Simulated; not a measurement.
According to PBE+D3(BJ) in a plane-wave PAW code, Ba in the nearly bcc (W type) structure (a slightly orthorhombic cell, Fmmm, given here by its averaged tetragonal axes) relaxes to a = 4.918 Å, c = 4.934 Å.

Electronic character: metallic (no gap).

The cell lies within 0.08 Å of space group Im-3m (bcc (W type)), and barium is bcc at ambient conditions, so the small difference between a and c is no evidence of a real distortion. The pairwise dispersion correction was not fitted to metals. Axis ratios of metals converge slowly with the k-mesh, so a and c are less sure than the volume. Scalar-relativistic: spin–orbit coupling is off unless named, which matters more the heavier the elements.

Potentials: the later of the program's two PAW sets.
